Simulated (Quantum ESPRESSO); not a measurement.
Band energies of GaS

```
CELL_PARAMETERS angstrom
      1.80144     1.04006     7.68718
     -1.80144     1.04006     7.68718
      0.00000    -2.08012     7.68718
ATOMIC_POSITIONS crystal
  S  0.23337 0.23337 0.23337
  S  0.76663 0.76663 0.76663
  Ga 0.94700 0.94700 0.94700
  Ga 0.05300 0.05300 0.05300
```

norm-conserving PBE (Quantum ESPRESSO, 80 Ry, no spin-orbit coupling); path ΓLB1,BZΓX,QFP1Z,LP; energies in eV from the valence-band maximum.

```
k (1/Å)  point  band 15  band 16  band 17  band 18  band 19  band 20  band 21  band 22
-------  -----  -------  -------  -------  -------  -------  -------  -------  -------
0.00         Γ    -1.63    -1.63    -1.59    -1.59    -1.48     2.14     2.98     4.50
0.45              -3.81    -2.56    -2.22    -2.16    -1.03     2.57     3.20     3.80
1.02         L    -3.77    -3.15    -2.86    -2.82    -1.47     1.63     2.49     2.78
1.64        B1    -4.83    -4.62    -2.73    -2.73    -2.11     2.42     2.94     3.29
1.64         B    -4.83    -4.62    -2.73    -2.73    -2.11     2.42     2.94     3.29
2.05              -3.61    -3.55    -3.37    -3.34    -1.21     3.12     3.16     3.67
2.45              -2.93    -2.80    -2.06    -1.88    -0.19     2.55     3.52     4.23
2.76         Z    -1.70    -1.70    -1.51    -1.51     0.00     1.48     2.77     4.62
3.03              -1.66    -1.66    -1.56    -1.56    -1.09     2.04     2.91     4.53
3.17         Γ    -1.63    -1.63    -1.59    -1.59    -1.48     2.14     2.98     4.50
3.56              -3.50    -2.42    -2.30    -2.17    -1.05     3.03     3.27     4.48
4.06              -4.33    -4.04    -3.83    -2.38    -1.35     2.59     2.86     3.63
4.35         X    -4.85    -4.63    -2.77    -2.73    -2.05     2.51     2.78     3.35
4.35         Q    -4.85    -4.63    -2.77    -2.73    -2.05     2.51     2.78     3.35
4.91         F    -3.44    -3.14    -3.03    -2.63    -1.93     1.63     2.41     2.69
4.91        P1    -3.50    -3.15    -3.00    -2.65    -1.88     1.81     2.20     2.81
5.27              -3.83    -3.63    -2.65    -2.33    -1.01     2.25     2.72     3.65
5.71              -2.21    -2.09    -1.83    -1.61    -0.06     1.98     3.18     4.34
5.88         Z    -1.70    -1.70    -1.51    -1.51     0.00     1.48     2.77     4.62
5.88         L    -3.77    -3.15    -2.86    -2.82    -1.47     1.63     2.49     2.78
6.16         P    -3.50    -3.15    -3.00    -2.65    -1.88     1.81     2.20     2.81
```

The PBE gap is direct, 1.48 eV at Z.

Spin-orbit splittings are left out.

Geometry relaxed with PBE+D3(BJ).

This is not the ordinary phase of the substance; no match was found in the copy of COD used, and its stability was not checked.
